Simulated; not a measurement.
## CmBi: relaxation

Launch command:

```bash
dft run input.yaml --threads 2 --pin off --max-ram 4096MiB --backend cpu --events-out ev --progress --plain --runs-dir out
```

Input:

```yaml
crystal:
  lattice:
    - [3.21188028, 3.21188028, 6.42376056]
    - [-3.21188028, 3.21188028, 0.0]
    - [3.21188028, 3.21188028, 0.0]
  atoms:
    - { symbol: Bi, position: [0.0, 0.0, 0.0] }
    - { symbol: Bi, position: [0.5, 0.5, 0.0] }
    - { symbol: Cm, position: [0.0, 0.5, 0.5] }
    - { symbol: Cm, position: [0.5, 0.0, 0.5] }
  symmetry: { detect: false, time_reversal: true }
kpoints:
  mp_grid: { grid: [6, 6, 6], shift: [0, 0, 0] }
magnetization:
  spin_polarized: true
scf:
  occupations: { method: fermi_dirac, width: 0.1078 }
  lower_state_search: "off"
hamiltonian:
  pseudopotentials: { kind: paw }
  xc: pbe
basis:
  ecutwfc: 420
  fft_grid_basis: typed
relax:
  max_steps: 60
  cell: { p_target: 0.0 }
  f_tol: 0.03
output:
  forces: true
  stress: true
  eigenvalues: true
  bader: true
  populations: true
  elf: true
  write_potential: true
  volumetric_format: npy
  dos:
    e_range: [-12, 8]
    de: 0.05
    projected: { site_lists: { Bi: [Bi], Cm: [Cm] } }
checkpoint:
  read: saved_state
```

Origin of the cell: a database entry, scaled a little.

The saved state is a converged single point of the same cell, with its larger moments on Cm3 up, Cm4 up.

The program first moved the atoms by about 0.01 Å at random, to leave a saddle point that the symmetry would hold.

Steps («new basis» is an SCF on plane waves selected anew at the same cell):

```json
{"step": "1", "ΔF (meV/atom)": "0.0", "max force component (eV/Å)": "0.078", "P (GPa)": "0.85", "volume (Å³)": "132.54", "SCF iterations": "8", "step was": "accepted"}
{"step": "2", "ΔF (meV/atom)": "-0.8", "max force component (eV/Å)": "0.031", "P (GPa)": "-0.48", "volume (Å³)": "136.20", "SCF iterations": "7", "step was": "accepted"}
{"step": "3", "ΔF (meV/atom)": "-1.5", "max force component (eV/Å)": "0.002", "P (GPa)": "-0.02", "volume (Å³)": "134.87", "SCF iterations": "7", "step was": "accepted"}
{"step": "4", "ΔF (meV/atom)": "-1.7", "max force component (eV/Å)": "0.002", "P (GPa)": "-0.02", "volume (Å³)": "134.87", "SCF iterations": "8", "step was": "new basis"}
```

Step 1, with forces in eV/Å:

```xyz
4
Lattice="3.212 3.212 6.424 -3.212 3.212 0.000 3.212 3.212 0.000" Properties=species:S:1:pos:R:3:forces:R:3 pbc="T T T" step=1
Bi    0.001   -0.010   -0.002   -0.020    0.078    0.043
Bi    0.002    3.221    3.216   -0.004   -0.014   -0.007
Cm   -0.004    3.220    0.004    0.023   -0.069    0.005
Cm    3.213    3.218    3.219    0.001    0.006   -0.041
```

Step 2, with forces in eV/Å:

```xyz
4
Lattice="3.242 3.242 6.479 -3.242 3.242 0.000 3.242 3.242 0.000" Properties=species:S:1:pos:R:3:forces:R:3 pbc="T T T" step=2
Bi    0.000    0.011    0.006    0.006   -0.031   -0.024
Bi   -0.001    3.241    3.241    0.001    0.012    0.013
Cm    0.002    3.246    0.005   -0.008    0.023   -0.012
Cm    3.241    3.243    3.240    0.001   -0.004    0.023
```

Step 4, with forces in eV/Å:

```xyz
4
Lattice="3.231 3.231 6.458 -3.231 3.231 0.000 3.231 3.232 0.000" Properties=species:S:1:pos:R:3:forces:R:3 pbc="T T T" step=4
Bi    0.000    0.003    0.003    0.000    0.000   -0.001
Bi    0.000    3.235    3.232    0.000    0.001    0.001
Cm    0.000    3.234    0.003    0.000    0.001   -0.001
Cm    3.231    3.236    3.232    0.000   -0.002    0.001
```

```
Free energy lowered by                                  : 1.7 meV/atom
Volume change                                           : 1.76 %
Final pressure                                          : -0.02 GPa
Relaxation steps listed                                 : 4
Site moments at the end (small spheres, which read low) : Cm3 +6.8, Cm4 +6.8 μB
Total moment                                            : 13.89 μB
```

Caveats: f shells without a U or exact exchange are poorly placed; no spin-orbit coupling, though heavy elements are present; the displaced walk ended near the symmetry of the start; the program displaced the start to leave a saddle point; the program can leave such a cell on a higher state.

The run took 270 s of wall time on 2 CPU thread(s) of a shared host, from a saved density.
